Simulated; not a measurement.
## C4H4O2: crystal against free molecules

Computed with DFT PBE+D3(BJ), scalar-relativistic, plane waves, PAW.

Plane waves to 420 eV, a k mesh through Γ of 6×4×4 on the computed 20-atom cell and Gaussian smearing (0.02 eV); no spin polarisation.

The relaxed primitive cell holds 2 C4H4O2 (symmetry kept; residual pressure 0.00 GPa). Each molecule is also computed alone in a box with 9 Å or more between images, first as cut from the crystal, then relaxed.

```xyz
20
Lattice="3.8403 0.0000 -0.0146 0.0000 7.1531 0.0000 -1.4224 0.0000 7.5420" Properties=species:S:1:pos:R:3 pbc="T T T"
H     3.6443    2.5105    0.1852
H    -1.2264    6.0871    7.3422
H    -0.2338    1.5006    7.2730
H     2.6517    5.0771    0.2544
H     2.1641    1.5496    6.2208
H     0.2538    5.1261    1.3066
H     0.7789    7.1182    4.5115
H     1.6390    3.5416    3.0159
C    -1.0300    2.1528    6.8873
C     3.4479    5.7294    0.6401
C    -0.4708    3.2459    6.1317
C     2.8886    6.8225    1.3957
C     0.5585    5.1861    4.6592
C     1.8594    1.6095    2.8682
C     0.0000    4.1618    5.4878
C     2.4178    0.5852    2.0396
O     1.1698    4.9483    3.6077
O     1.2481    1.3718    3.9197
O     0.3632    6.4110    5.1223
O     2.0546    2.8344    2.4051
```

Question: How strongly is the crystal bound?

Answer: -0.930 eV (-89.7 kJ/mol) a molecule against the relaxed free molecules, without zero-point or thermal terms. Free molecules keep the site symmetry that they have in the crystal, and one conformer stands for all of a formula. The molecules are strained by 0.111 eV each in the crystal, which takes 103.5 Å³ a molecule. The gap on the mesh is 3.52 eV in the crystal and 4.21 eV between the free molecule's highest filled and lowest empty level.

The start is a cell measured at 262 K (doi:10.1039/C5NJ00196J), with 107.34 Å³ a molecule; a static calculation leaves out thermal expansion, so the difference isn't the functional's error alone.

Cost: 3 runs of about 9.7 core-minutes in all, on Arm Neoverse V1 (shared hosts).